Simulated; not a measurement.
**What DFT gives for InIrC$_{3}$**

```
CELL_PARAMETERS angstrom
3.86679 0.00000 0.00000
0.00000 3.86679 0.00000
0.00000 0.00000 3.86679
ATOMIC_POSITIONS crystal
Ir 0.50000 0.50000 0.50000
C 0.50000 0.50000 0.00000
C 0.00000 0.50000 0.50000
C 0.50000 0.00000 0.50000
In 0.00000 0.00000 0.00000
```

Method: PBE, no spin polarisation; PAW, plane waves to 420 eV, 9×9×9 Γ-centred mesh, cold occupations (width 0.0898 eV), atoms fixed.

**Question.** What is the formation energy?

**Answer.** 2.13 eV an atom against the elements' usual phases (free molecules for gases, crystals otherwise, with no correction for O₂ or N₂), so at this geometry it isn't bound against them. Relaxing would lower it.

**Question.** Is the cell too large or too small?

**Answer.** The pressure is 33.1 GPa (compression positive), so with the atoms held at these fractions the cell would first expand.

**Question.** What happens at the Fermi level?

**Answer.** It is a metal, with about 2.5 states/eV a cell as the mean within 0.25 eV of the Fermi level, mostly C p (66 %) and Ir d (19 %).

**Question.** What do density and ELF say about some of the short contacts?

**Answer.** Ir–C at 1.93 Å: least valence density 1.14 e/Å³ and ELF 0.47 there. In–C at 2.73 Å: least valence density 0.20 e/Å³ and ELF 0.19 there. These are pseudo-fields; inside the PAW spheres they differ from the all-electron ones.

Origin: a known structure type with other elements, at an estimated volume, so it need not be a known compound. Caveats: atoms or cell far from equilibrium.

Timing: the run behind this (5 atoms in its input) took 40 s (wall time) on one thread (processor not recorded). The program was a development build.
